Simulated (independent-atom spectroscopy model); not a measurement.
**YbAlPd: ion backscattering**

Material: YbAlPd, density 8.42 g/cm³ (from a DFT-relaxed cell). Calculated for a thin film: kinematic factor at the mean atomic weight, Rutherford cross section in the laboratory frame with L'Ecuyer screening, area = atoms × cross section. Energy loss, isotope splitting and nuclear resonances are left out, resolution is ideal, and atoms about as light as the ion give no peak.

Conditions: 2.3 MeV ⁴He ions, scattering angle 150°.

```csv
energy (keV),assignment,relative intensity,kinematic factor,cross section (b/sr)
1316,Al,3.4,0.5724,0.183
1999,Pd,43.3,0.8690,2.36
2110,Yb,100.0,0.9173,5.44
```
